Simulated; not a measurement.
TiO:
```cif
data_OTi
_chemical_formula_sum 'Ti1 O1'
_space_group_name_H-M_alt 'P 1'
_space_group_IT_number 1
_cell_length_a 2.98663
_cell_length_b 2.98663
_cell_length_c 2.98663
_cell_angle_alpha 60.000
_cell_angle_beta 60.000
_cell_angle_gamma 60.000
loop_
_space_group_symop_operation_xyz
  'x, y, z'
loop_
_atom_site_label
_atom_site_type_symbol
_atom_site_fract_x
_atom_site_fract_y
_atom_site_fract_z
_atom_site_occupancy
Ti1 Ti 0.00000 0.00000 0.00000 1
O1 O 0.50000 0.50000 0.50000 1
```

This is the PBEsol-relaxed structure.

Problem. All from PBEsol (plane waves, PAW), unless another level is named. Estimate the electronic character.

Solution. metallic (no gap).

Problem. Give the density of states at the Fermi level.

Solution. 0.58 states/eV per atom (mean over ±0.08 eV).

Problem. Next, the formation energy from the elements (no fitted shifts)?

Solution. -2.41 eV/atom.

Space group Fm-3m (rock salt). The workflow started from an entry of the Crystallography Open Database (COD), which files this formula under 2 space groups. Whether it is the stable phase at ambient conditions was not checked. The cell was relaxed with PBEsol under the symmetry of its start; of distortions, only those at the zone centre were tested. No spin polarisation was allowed. Without spin polarisation and U, an open-shell compound can come out a false metal. The references are the lowest solids computed at this level, not always the standard phases (solids in place of the gases).

Potentials: the later of the program's two PAW sets.
